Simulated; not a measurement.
A comparison from first-principles data. The layers that confine heat around a phase-change memory cell, and thermal barrier coatings, want the lowest attainable thermal conductivity.

The reference row is MgO. High-temperature limit of the Cahill–Pohl model. A layer 20 nm thick carries 1 GW/m².

Methods, by column: v_l, v_t, Young's modulus: PBE, elastic tensor, Hill average; volume per atom: PBE, relaxed cell; gap: PBE.

Runs started from generated or typed cells of the structure named: MgO; CaF2. Spin–orbit coupling is left out unless named.

The figures follow from the printed values by these rules: κ_min = k_B n^(2/3)(v_l + 2v_t)/2.48 = 0.5567 (v_l + 2v_t)/V^(2/3); drop = flux × thickness/κ_min; relative value = κ_min/κ_min,ref.

| crystal | v_l (km/s) | v_t (km/s) | V (Å³/atom) | Young's modulus (GPa) | E_g (eV) | κ_min (W/(m·K)) | temperature drop (K) | κ_min (relative) |
|---|---|---|---|---|---|---|---|---|
| MgF2 (rutile) | 7.20 | 4.03 | 11.38 | 125 | 6.84 | 1.679 | 12 | 0.65 |
| TiO2 (anatase) | 8.20 | 3.83 | 11.67 | 152 | 2.12 | 2.488 | 8.0 | 0.96 |
| MgO (rock salt), reference | 9.36 | 5.80 | 9.62 | 278 | 4.46 | 2.580 | 7.8 | 1.00 |
| CaF2 (fluorite) | 6.43 | 3.49 | 13.95 | 97.6 | 7.14 | 1.288 | 16 | 0.50 |

**Question.** A slip was made in one value of «κ_min (W/(m·K))» and carried on. Locate it and redo the row.

**Answer.** The row of TiO2 shows 2.488. From its own inputs, κ_min = 0.5567 × (8.20 + 2 × 3.83)/11.67^(2/3) = 1.716 W/(m·K). Carried on: temperature drop: 1 GW/m² × 20 nm/1.716 = 12 K; relative κ_min: 1.716/2.580 = 0.67. The other rows agree with the rules.

With the correction: By relative κ_min (lowest first): CaF2 (0.50 ± 0.022), MgF2 (0.65 ± 0.029) ≈ TiO2 (0.67 ± 0.029), MgO (1.00 ± 0.044). The ± follows from allowances picked for this note (v_l 5 %, v_t 5 %, volume per atom 4 %), carried to first order and added in quadrature, each row's own inputs moving alone; ≈ joins neighbours closer than their two ± added in quadrature. 3 of the 3 others clearly beat the reference on this figure.

κ_min estimates the floor for disordered forms near or above the Debye temperature; it is no prediction for the crystal, which as a rule conducts more, and far more where bonds are stiff. Only crystals with gaps over 1.2 eV at this level were drawn, so that electrons carry little heat when undoped. Where several phases of a formula are at hand, those over 0.1 eV/atom above the lowest were not drawn (by r²SCAN where it compared them, else by the largest value; a layered or molecular lowest phase counts only with a dispersion term); other phases could lie lower still. Crystals of Pb, Bi, Tl or Hg, those whose gap spin–orbit coupling moves by over 0.3 eV, and those of Te, I or Sb with no such test at hand were not drawn. Rows were sampled with a lean to familiar crystals, related or not, whatever their agreement with measurement; tables with many equal figures were not kept. Limits of the draw: no hydrogen; for moduli and speeds, an anisotropy index under 2.5, no layered crystals; no unfamiliar magnets, and cubic perovskites only if shown or known to be stable. As a rule kept out of such tables: 4f compounds, open-shell compounds run without a Hubbard term, cells found unstable in the tests at hand, cells close to a higher symmetry, and runs set to a pressure or over 12 % in volume from the crystal's fullest run.
